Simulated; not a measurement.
The relaxed structure here is a generated cell of TiB2: the first start was made by placing the elements on the sites of a structure type, and the end was not matched to a known phase here, so it may be hypothetical. Known forms of TiB2 include space group No. 191.

A relaxed structure of TiB2. Space group Fd-3m (No. 227), cubic Laves (MgCu2 type). All values below come from PBEsol (plane waves to 420 eV, PAW, scalar-relativistic).

```cif
data_B4Ti2
_chemical_formula_sum 'B4 Ti2'
_space_group_name_H-M_alt 'P 1'
_space_group_IT_number 1
_cell_length_a 4.11502
_cell_length_b 4.11502
_cell_length_c 4.11502
_cell_angle_alpha 60.000
_cell_angle_beta 60.000
_cell_angle_gamma 60.000
loop_
_space_group_symop_operation_xyz
  'x, y, z'
loop_
_atom_site_label
_atom_site_type_symbol
_atom_site_fract_x
_atom_site_fract_y
_atom_site_fract_z
_atom_site_occupancy
B1 B 0.12500 0.12500 0.12500 1
B2 B 0.62500 0.12500 0.12500 1
B3 B 0.12500 0.62500 0.12500 1
B4 B 0.12500 0.12500 0.62500 1
Ti1 Ti 0.75000 0.75000 0.75000 1
Ti2 Ti 0.50000 0.50000 0.50000 1
```

```json
{
  "volume_per_atom": "8.21 Å³",
  "band_gap": "no gap (metallic)",
  "Density of states at the Fermi level": "about 0.30 states/eV/atom (0.05 eV Fermi–Dirac broadening, 14×14×14 k-mesh)",
  "shortest_distances": "B–B 2.06 Å; B–Ti 2.41 Å; Ti–Ti 2.52 Å",
  "k-mesh": "14×14×14"
}
```

Band energies at high-symmetry points (eV from the Fermi level; labels of this space group; no spin-orbit coupling), from −5 eV up to 3.2 eV:

| point | energies |
|---|---|
| Γ | -4.96 -4.96 -3.84 -3.84 -3.84 3.18 3.18 3.18 |
| X | -1.43 -1.43 -0.31 -0.31 0.22 0.22 0.51 0.51 |
| U | -3.58 -2.81 -2.25 -1.39 -0.17 0.38 0.75 1.24 2.18 |
| K | -3.58 -2.81 -2.25 -1.39 -0.17 0.38 0.75 1.24 2.18 |
| L | -4.21 -4.21 -1.54 -1.54 -0.65 1.99 1.99 3.02 |
| W | -3.59 -3.59 -3.24 -3.24 -0.77 -0.77 0.51 0.51 1.88 1.88 |

No spin polarisation in the result.

The run could not lose the symmetry of its start: the end is stationary, and may be a saddle point rather than a minimum.

All atoms sit on sites fixed by symmetry, so only the cell could relax.
